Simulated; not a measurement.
ZrSe$_{2}$:
```
ZrSe2
1.0
    3.79746     0.00000     0.00000
   -1.89873     3.28870     0.00000
    0.00000     0.00000     6.26187
Zr Se
1 2
Direct
  0.00000   0.00000   0.00000
  0.33333   0.66667   0.24976
  0.66667   0.33333   0.75024
```

Tensor components refer to the Cartesian frame of this cell.

Q: Give the high-frequency dielectric tensor and the Born effective charge tensors of the independent atoms from DFPT, r²SCAN+D4 (plane waves, PAW).

A: 
ε∞:
```
12.4  0.00  0.00
0.00  12.4  0.00
0.00  0.00  6.07
```
Z* of atom 1 (Zr), rows: field, columns: displacement, in e:
```
7.13  0.00  0.00
0.00  7.13  0.00
0.00  0.00  1.86
```
Z* of atom 2 (Se), rows: field, columns: displacement, in e:
```
-3.56   0.00   0.00
 0.00  -3.56   0.00
 0.00   0.00  -0.93
```

Static charges for comparison (Bader): Zr1 +2.04, Se2 -1.02 e. Born charges measure polarisation by displacement and can exceed these by far.

Space group P-3m1 (CdI2 type). Symmetry was held in the r²SCAN+D4 relaxation; phonons on a q-mesh show no instability. The run is not spin-polarised. Scalar-relativistic: spin–orbit coupling is off unless named, which matters more the heavier the elements.

Potentials: the later of the program's two PAW sets.
